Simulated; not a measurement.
Q: Each is relaxed and computed with plane-wave PAW r²SCAN. Which is the only one with a gap?
A. InSb, NiAs type
B. InP, P6_222 (In on 3d, P on 3c)
C. P2W, Cmc2_1 (P on 4a, P on 4a, W on 4a)
D. BP, CsCl type

A: B, InP, P6_222 (In on 3d, P on 3c). InP: gap 0.41 eV; InSb: metal; P2W: metal; BP: metal. Typed or built starts, not in the databases checked: InP, P6_222 (In on 3d, P on 3c); InSb, NiAs type; BP, CsCl type. Not the usual ambient phase: InP, P6_222 (In on 3d, P on 3c); InSb, NiAs type; BP, CsCl type. Standing as an ambient phase not checked: P2W, Cmc2_1 (P on 4a, P on 4a, W on 4a). Unstable at this level: BP, CsCl type. All cells were relaxed under the symmetry of their starts (and spin orders); stability against distortions was not tested throughout. Rows with no word on spin ran without spin polarisation. Scalar-relativistic: spin–orbit coupling is off unless named, which matters more the heavier the elements.

Potentials: the earlier of the program's two PAW sets. The files were generated under PBE; for other functionals the program regenerates the frozen cores, and for LDA and PBEsol the local potential too.
